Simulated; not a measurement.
Input:

MgO:
```cif
data_Mg4O4
_chemical_formula_sum 'O4 Mg4'
_space_group_name_H-M_alt 'Fm-3m'
_space_group_IT_number 225
_space_group_name_Hall '-F 4 2 3'
_cell_length_a 4.21413
_cell_length_b 4.21413
_cell_length_c 4.21413
_cell_angle_alpha 90.000
_cell_angle_beta 90.000
_cell_angle_gamma 90.000
loop_
_atom_site_label
_atom_site_type_symbol
_atom_site_symmetry_multiplicity
_atom_site_Wyckoff_symbol
_atom_site_fract_x
_atom_site_fract_y
_atom_site_fract_z
_atom_site_occupancy
O1 O 4 a 0.00000 0.00000 0.00000 1
Mg1 Mg 4 b 0.50000 0.50000 0.50000 1
```
(The calculation used a cell of 2 atoms; values per cell refer to that cell.)

This is the PBEsol-relaxed structure.

Problem. All from PBEsol (plane waves, PAW), unless another level is named. Predict the Born charges (a third of the trace).

Solution. O -1.98, Mg +1.98 e.

Problem. Predict the electronic dielectric constant ε∞ (DFPT).

Solution. 3.25.

Symmetry was held in the PBEsol relaxation.

Potentials: the later of the program's two PAW sets.
